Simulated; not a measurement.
SrSnO3 (cubic perovskite, Pm-3m) at seven volumes, PBE (plane waves, PAW), scaled uniformly. One row is withheld.

```
V (Å³/atom)  P (GPa)
-----------  -------
12.606         16.86
13.021         10.24
13.437             ?
13.853          0.00
14.268         -3.92
14.684         -7.20
15.099         -9.93
```

Q: Fit the shown pressures and predict the withheld one.

A: P = (3/2)B₀(x^(7/2) − x^(5/2))[1 + (3/4)(B′ − 4)(x − 1)] with x = (V₀/V)^(2/3). Least squares on the six rows gives V₀ = 13.853 Å³/atom, B₀ = 142 GPa, B′ = 4.86. At V = 13.437, x = 1.0205 and P = 4.66 GPa. The run itself gave 4.68 GPa.

The workflow started from a Materials Project entry (that database holds measured and hypothetical structures alike); the Crystallography Open Database files this formula in space group No. 221, but the cells were not matched. Its standing as an ambient phase is unchecked. Symmetry was held in the PBE relaxation. At this level the phase is dynamically unstable (imaginary phonons). Spin–orbit coupling is left out wherever it is not named.

Potentials: the later of the program's two PAW sets.
